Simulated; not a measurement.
Here is the system:

MgS:
```cif
data_Mg2S2
_chemical_formula_sum 'Mg2 S2'
_space_group_name_H-M_alt 'P 1'
_space_group_IT_number 1
_cell_length_a 4.02764
_cell_length_b 4.02764
_cell_length_c 6.42017
_cell_angle_alpha 90.000
_cell_angle_beta 90.000
_cell_angle_gamma 120.000
loop_
_space_group_symop_operation_xyz
  'x, y, z'
loop_
_atom_site_label
_atom_site_type_symbol
_atom_site_fract_x
_atom_site_fract_y
_atom_site_fract_z
_atom_site_occupancy
Mg1 Mg 0.66667 0.33333 0.49642 1
Mg2 Mg 0.33333 0.66667 0.99642 1
S1 S 0.33333 0.66667 0.37857 1
S2 S 0.66667 0.33333 0.87857 1
```

This is the PBEsol-relaxed structure.

Task: All from PBEsol in a plane-wave PAW code, unless another level is named. Give the electronic dielectric constant ε∞ (DFPT).

Result: 4.10 (xx = yy), 4.22 (zz).

Task: Give the Born charges (a third of the trace).

Result: Mg +1.90, S -1.90 e.

Task: Give the magnitude of the largest static χ(2) component.

Result: 1.7 pm/V.

Task: Predict the static dielectric constant ε0 (ions relaxed, cell fixed).

Result: 6.54 (xx = yy), 7.25 (zz).

Space group P6_3mc (wurtzite). The workflow started from a Materials Project entry (that database holds measured and hypothetical structures alike); the Crystallography Open Database copy checked does not list it. COD files the formula under space group No. 225, so this cell is another polymorph or a model. Its standing as an ambient phase is unchecked. The PBEsol relaxation kept the symmetry of its start; phonons on a q-mesh show no instability.

Potentials: the later of the program's two PAW sets.
